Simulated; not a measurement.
MoSe₂:
```xyz
6
Lattice="3.3077 0.0000 0.0000 -1.6539 2.8646 0.0000 0.0000 0.0000 13.1688" Properties=species:S:1:pos:R:3 pbc="T T T"
Mo     1.6539     0.9549     3.2922
Mo     0.0000     1.9097     9.8766
Se     0.0000     1.9097     4.9475
Se     1.6539     0.9549     8.2213
Se     1.6539     0.9549    11.5320
Se     0.0000     1.9097     1.6369
```

x, y and z are the axes in which the lattice vectors are written.

Problem. Give the high-frequency dielectric tensor and the Born effective charge tensors of the independent atoms from DFPT, plane-wave PAW r²SCAN+D4.

Solution. 
ε∞:
```
15.9  0.00  0.00
0.00  15.9  0.00
0.00  0.00  6.55
```
Z* of atom 1 (Mo), rows: field, columns: displacement, in e:
```
-1.62   0.00   0.00
 0.00  -1.62   0.00
 0.00   0.00  -0.76
```
Z* of atom 3 (Se), rows: field, columns: displacement, in e:
```
0.81  0.00  0.00
0.00  0.81  0.00
0.00  0.00  0.38
```

Space group P6_3/mmc. The cell was relaxed with r²SCAN+D4 under the symmetry of its start. No spin polarisation was allowed. Spin–orbit coupling is left out wherever it is not named.

Potentials: the later of the program's two PAW sets.
